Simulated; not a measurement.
A starting guess for TiAl:

```xyz
2
Lattice="2.8555 0.0000 0.0000 0.0000 2.8555 0.0000 0.0000 0.0000 3.7428" Properties=species:S:1:pos:R:3 pbc="T T T"
Al     1.4278     1.4278     1.8714
Ti     0.0000     0.0000     0.0000
```

### Question
What pressure does DFT-r²SCAN with PAW potentials find here?

### Answer
6.5 GPa.

### Question
Cell and atoms are relaxed under the start's symmetry. What changes?

### Answer
The volume grows by 5.2 % and the energy changes by -39 meV/atom; space group P4/mmm. Structure at the end of this first relaxation, on a 12×12×9 k-mesh:
```xyz
2
Lattice="2.8157 0.0000 0.0000 0.0000 2.8157 0.0000 0.0000 0.0000 4.0499" Properties=species:S:1:pos:R:3 pbc="T T T"
Al     1.4078     1.4078     2.0249
Ti     0.0000     0.0000     0.0000
```

Symmetry was held in the r²SCAN relaxation. No spin polarisation was allowed.

Potentials: the later of the program's two PAW sets.
